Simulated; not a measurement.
Here is the system:

Ga$_{2}$PN:
```yaml
crystal:
  lattice:
    - [3.50259, 0.00000, 0.00000]
    - [-1.75130, 3.03334, 0.00000]
    - [0.00000, 0.00000, 5.84321]
  atoms:
    - { symbol: Ga, position: [0.00000, 0.00000, 0.46641] }
    - { symbol: Ga, position: [0.66667, 0.33333, 0.03971] }
    - { symbol: P, position: [0.00000, 0.00000, 0.86963] }
    - { symbol: N, position: [0.66667, 0.33333, 0.37425] }
```

This is the PBEsol-relaxed structure.

Task: All from PBEsol in a plane-wave PAW code, unless another level is named. Predict the electronic character.

Result: metallic (no gap).

Task: And the density of states at the Fermi level?

Result: 0.09 states/eV per atom (mean over ±0.08 eV).

Task: Give the formation energy from the elements (no fitted shifts).

Result: -21 kJ/mol of atoms.

Task: Give the gap with spin–orbit coupling.

Result: none (metallic).

Space group P3m1. The start of the workflow was typed in or built on a structure type; neither database checked (COD, Materials Project) lists it. Its standing as an ambient phase is unchecked. The cell was relaxed with PBEsol under the symmetry of its start; its stability against distortions is not shown here. The references are the lowest solids computed at this level, not always the standard phases (solids in place of the gases). Spin–orbit coupling is left out wherever it is not named.

Potentials: the later of the program's two PAW sets.
